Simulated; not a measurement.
HgSe:
Space group P3₂21 (No. 154); a = b = 4.4144 Å, c = 9.8975 Å, α = β = 90.00°, γ = 120.00°

```
atom  site  symmetry       x       y       z
----  ----  --------  ------  ------  ------
Hg      3a       .2.  0.2770  0.2770  0.0000
Se      3b       .2.  0.5074  0.5074  0.5000
```

Relaxed with r²SCAN.

Problem. Which orbitals make up the states near the band edges in r²SCAN (plane waves, PAW)?

Solution. Top 1 eV of the valence band: Se 4p 88 %, Hg 5d 6 %. Bottom 1 eV of the conduction band: Se 4p 45 %, Hg 6s 34 %, outside the projected shells 11 %. Projections are on Löwdin-orthogonalised atomic valence shells; empty p or d shells of many metals are not among them.

Problem. Tabulate the density of states.

Solution. States/eV per cell of 6 atoms, in 0.25 eV bins, energy from the valence-band maximum.

```tsv
E (eV)	total	Hg 5d	Se 4p	Hg 6s
-7.86	0.00	0.00	0.00	0.00
-7.61	5.17	3.93	0.96	0.21
-7.36	3.74	2.83	0.66	0.10
-7.11	5.12	4.00	0.79	0.07
-6.86	17.20	15.14	1.59	0.15
-6.61	22.38	20.99	1.09	0.10
-6.36	38.48	37.70	0.52	0.08
-6.11	26.36	25.78	0.22	0.05
-5.86	1.55	1.35	0.05	0.02
-5.61	0.00	0.00	0.00	0.00
-5.36	0.00	0.00	0.00	0.00
-5.11	0.00	0.00	0.00	0.00
-4.86	0.00	0.00	0.00	0.00
-4.61	1.04	0.20	0.40	0.42
-4.36	4.47	0.77	1.74	1.84
-4.11	8.21	1.38	3.18	3.40
-3.86	3.15	0.40	1.29	1.31
-3.61	4.06	0.34	2.00	1.49
-3.36	1.90	0.11	1.07	0.56
-3.11	1.24	0.05	0.80	0.29
-2.86	2.32	0.10	1.81	0.28
-2.61	2.37	0.10	1.99	0.16
-2.36	3.39	0.13	2.95	0.15
-2.11	3.80	0.16	3.33	0.14
-1.86	4.88	0.20	4.30	0.17
-1.61	5.15	0.22	4.54	0.17
-1.36	4.72	0.23	4.14	0.15
-1.11	4.94	0.27	4.32	0.14
-0.86	4.21	0.24	3.71	0.10
-0.61	6.65	0.39	5.76	0.26
-0.36	3.71	0.23	3.28	0.10
-0.11	1.81	0.12	1.62	0.04
0.14	0.00	0.00	0.00	0.00
0.39	0.00	0.00	0.00	0.00
0.64	0.00	0.00	0.00	0.00
0.89	0.00	0.00	0.00	0.00
1.14	0.00	0.00	0.00	0.00
1.39	0.05	0.00	0.03	0.01
1.64	0.20	0.01	0.10	0.06
1.89	0.60	0.03	0.28	0.20
2.14	2.75	0.12	1.23	0.95
2.39	4.01	0.14	1.76	1.44
2.64	3.59	0.11	1.53	1.28
2.89	4.00	0.12	1.72	1.51
3.14	1.50	0.04	0.63	0.56
3.39	5.48	0.13	2.08	1.90
3.64	2.32	0.05	0.72	0.66
3.89	1.58	0.01	0.20	0.17
4.14	2.32	0.01	0.22	0.17
4.39	2.10	0.01	0.14	0.07
4.64	1.11	0.01	0.08	0.04
4.89	0.92	0.00	0.05	0.03
5.14	3.67	0.01	0.15	0.08
5.39	3.89	0.01	0.17	0.11
5.64	3.78	0.01	0.10	0.06
5.89	3.23	0.01	0.14	0.10
6.14	4.63	0.01	0.17	0.11
```

Space group P3_221. The workflow started from a Materials Project entry (that database holds measured and hypothetical structures alike); the Crystallography Open Database copy checked does not list it. COD files the formula under space group No. 216, so this cell is another polymorph or a model. Whether it is the stable phase at ambient conditions was not checked. The r²SCAN relaxation kept the symmetry of its start; its stability against distortions is not shown here. A crystal of weakly bound chains computed without a dispersion correction: the cell and the soft elastic constants depend strongly on that. Spin–orbit coupling is left out wherever it is not named.

Potentials: the later of the program's two PAW sets.
